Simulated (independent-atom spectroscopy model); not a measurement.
X-ray optical constants of BaReH₉

Material: BaReH₉, density 4.821 g/cm³ (from a DFT-relaxed cell). Calculated from Henke scattering factors for independent atoms, n = 1 − δ + iβ; rough below about 100 eV and near edges. The attenuation length counts photoabsorption alone, and no critical angle is given where β exceeds 0.3 δ.

| hν (eV) | δ | β | attenuation length (μm) | critical angle (°) |
| --- | --- | --- | --- | --- |
| 101 | -5.682e-03 | 1.549e-02 | 0.0631 | – |
| 173 | 1.036e-02 | 3.179e-03 | 0.179 | – |
| 183.3 | 8.847e-03 | 2.919e-03 | 0.184 | – |
| 284 | 3.637e-03 | 2.094e-03 | 0.166 | – |
| 1253.6 | 3.711e-04 | 1.552e-04 | 0.507 | – |
| 2293.2 | 1.282e-04 | 5.029e-05 | 0.856 | – |
| 4510.8 | 3.812e-05 | 5.810e-06 | 3.76 | 0.500 |
| 5414.7 | 2.564e-05 | 4.503e-06 | 4.05 | 0.410 |
| 7130 | 1.581e-05 | 2.161e-06 | 6.40 | 0.322 |
| 22162.9 | 1.704e-06 | 7.811e-08 | 57.0 | 0.106 |

The total electron density is 1.22 per Å³.
